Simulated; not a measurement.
(100) slab cut from the bulk of W3N4, 15 Å of vacuum:

```
CELL_PARAMETERS angstrom
4.21614 0.00000 0.00000
0.00000 4.21614 0.00000
0.00000 0.00000 23.43227
ATOMIC_POSITIONS crystal
W 0.50000 0.50000 0.32007
N 0.50000 0.00000 0.32007
N 0.00000 0.50000 0.32007
W 0.50000 0.00000 0.41004
W 0.00000 0.50000 0.41004
N 0.50000 0.50000 0.41004
N 0.00000 0.00000 0.41004
W 0.50000 0.50000 0.50000
N 0.50000 0.00000 0.50000
N 0.00000 0.50000 0.50000
W 0.50000 0.00000 0.58996
W 0.00000 0.50000 0.58996
N 0.50000 0.50000 0.58996
N 0.00000 0.00000 0.58996
W 0.50000 0.50000 0.67993
N 0.50000 0.00000 0.67993
N 0.00000 0.50000 0.67993
```

All numbers below come from an electronic-structure code, DFT PBE, scalar-relativistic, plane waves, PAW. Cutoff 420 eV; k points 8×8×1 on the computed 17-atom cell (Γ-centred); Gaussian smearing, width 0.10 eV; no spin polarisation. A dipole correction removes the field between periodic images along c.

This base run converges in 10 iterations with a largest force of 2.559 eV/Å and a work function of 4.36 eV on the top face.

One setting at a time is then changed, some of them on purpose to poor values; changes count from the base run, energies are extrapolated to zero smearing, atoms stay where they are, a change of functional drops any dispersion correction, and risky runs are capped at 50 to 100 iterations. The slab isn't stoichiometric (W7N10).

**Question.** What happens with occupations fermi-dirac 0.3 eV?

**Answer.** It converges in 8 iterations; ΔE (meV/atom) -7.2, Δφ top (eV) +0.14, largest force (eV/Å) 2.309, largest change of a force (eV/Å) 0.250.

**Question.** What happens with field of -0.3 V/Å along c?

**Answer.** It converges in 13 iterations; ΔE (meV/atom) -2.9, largest force (eV/Å) 2.596, largest change of a force (eV/Å) 0.057.

**Question.** What happens with cutoff 300 eV?

**Answer.** It converges in 10 iterations; ΔE (meV/atom) +180.6, Δφ top (eV) +0.01, largest force (eV/Å) 2.562, largest change of a force (eV/Å) 0.018.

**Question.** What happens with at most 5 SCF iterations?

**Answer.** It doesn't converge (5 iterations).

**Question.** What happens with occupations methfessel-paxton 0.2 eV?

**Answer.** It converges in 9 iterations; ΔE (meV/atom) -0.4, Δφ top (eV) 0.00, largest force (eV/Å) 2.585, largest change of a force (eV/Å) 0.026.

Spin-orbit coupling is left out, which matters for the bands of heavy elements.

Cost: 10 runs of about 12 core-minutes in all, on AMD EPYC 7R43 (Zen 3) (shared hosts).